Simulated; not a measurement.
Ni3Ge:
```cif
data_GeNi3
_chemical_formula_sum 'Ni3 Ge1'
_space_group_name_H-M_alt 'Pm-3m'
_space_group_IT_number 221
_space_group_name_Hall '-P 4 2 3'
_cell_length_a 3.53266
_cell_length_b 3.53266
_cell_length_c 3.53266
_cell_angle_alpha 90.000
_cell_angle_beta 90.000
_cell_angle_gamma 90.000
loop_
_atom_site_label
_atom_site_type_symbol
_atom_site_symmetry_multiplicity
_atom_site_Wyckoff_symbol
_atom_site_fract_x
_atom_site_fract_y
_atom_site_fract_z
_atom_site_occupancy
Ni1 Ni 3 c 0.00000 0.50000 0.50000 1
Ge1 Ge 1 a 0.00000 0.00000 0.00000 1
```

Relaxed with r²SCAN.

Q: Decompose the optical modes at the zone centre into irreducible representations, and say which are infrared and Raman allowed.

A: Point group m-3m: Γ_opt = 2T1u + T2u. Infrared: T1u. Raman: none.

Q: Assign frequencies (DFPT, DFT-r²SCAN with PAW potentials).

A: T1u 171, T2u 197, T1u 297 cm⁻¹.

The workflow started from a Materials Project entry (that database holds measured and hypothetical structures alike); the Crystallography Open Database copy checked does not list it. Whether it is the stable phase at ambient conditions was not checked. The cell was relaxed with r²SCAN under the symmetry of its start; of distortions, only those at the zone centre were tested. The run is not spin-polarised. As this level gives no gap, phonon frequencies hold no LO–TO term and depend on the k-mesh and smearing (Fermi–Dirac, 0.1 eV here).

Potentials: the later of the program's two PAW sets.
